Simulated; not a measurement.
TiO$_{2}$ in space group Pbcn (No. 60; Ti on 4c, O on 8d) at seven volumes, DFT-PBEsol with PAW potentials, shape and atoms relaxed at each. One row is withheld.

```tsv
V (Å³/atom)	P (GPa)	gap on the k-mesh (eV)
9.227	?	?
9.532	15.56	2.87
9.836	7.22	2.75
10.140	0.00	2.66
10.444	-6.15	2.56
10.748	-11.21	2.49
11.053	-15.03	2.47
```

**Question.** Fit the shown pressures and predict the withheld one.

**Answer.** Third-order Birch–Murnaghan: P = (3/2)B₀(x^(7/2) − x^(5/2))[1 + (3/4)(B′ − 4)(x − 1)] with x = (V₀/V)^(2/3). Least squares on the six rows gives V₀ = 10.136 Å³/atom, B₀ = 218.1 GPa, B′ = 5.05. At V = 9.227, x = 1.0646 and P = 25.99 GPa. The run itself gave 24.97 GPa.

**Question.** Do the same for the gap.

**Answer.** A parabola in y = ln(V/V₀) gives E_g = 2.65 + (-3.1)y + (10)y² eV; at y = -0.0940 that is 3.03 eV. The run gave 2.92 eV, so the parabola does not carry over to this volume; the band edges may have moved to other bands or points, which the gaps alone do not show.

This is a known high-pressure phase of the composition, computed here without temperature, at the pressures listed; the negative ones mean a stretched crystal. The PBEsol relaxation kept the symmetry of its start; its stability against distortions is not shown here. No spin polarisation was allowed.

Potentials: the earlier of the program's two PAW sets. The files were generated under PBE; for other functionals the program regenerates the frozen cores, and for LDA and PBEsol the local potential too.
